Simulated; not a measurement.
HfO2 in space group P4_2/nmc (No. 137; Hf on 2a, O on 4d) at seven volumes, the unnamed program at the PBE level (PAW), shape and atoms relaxed at each. One row is withheld.

| V (Å³/atom) | P (GPa) | gap on the k-mesh (eV) |
|---|---|---|
| 10.373 | 20.92 | 4.54 |
| 10.715 | 12.53 | 4.61 |
| 11.057 | 5.63 | 4.68 |
| 11.399 | -0.01 | 4.68 |
| 11.741 | -4.51 | 4.68 |
| 12.083 | ? | ? |
| 12.425 | -10.75 | 4.72 |

Question: Fit the shown pressures and predict the withheld one.

Answer: P = (3/2)B₀(x^(7/2) − x^(5/2))[1 + (3/4)(B′ − 4)(x − 1)] with x = (V₀/V)^(2/3). Least squares on the six rows gives V₀ = 11.401 Å³/atom, B₀ = 165 GPa, B′ = 6.32. At V = 12.083, x = 0.9620 and P = -7.97 GPa. The run itself gave -8.05 GPa.

Question: Do the same for the gap.

Answer: A parabola in y = ln(V/V₀) gives E_g = 4.68 + (0.8)y + (-6)y² eV; at y = 0.0581 that is 4.71 eV. The run gave 4.70 eV.

This is a known high-temperature phase of the composition, computed here at zero temperature. The cell was relaxed with PBE under the symmetry of its start; phonons on a q-mesh show weakly imaginary modes. The run is not spin-polarised. Scalar-relativistic: spin–orbit coupling is off unless named, which matters more the heavier the elements.

Potentials: the later of the program's two PAW sets.
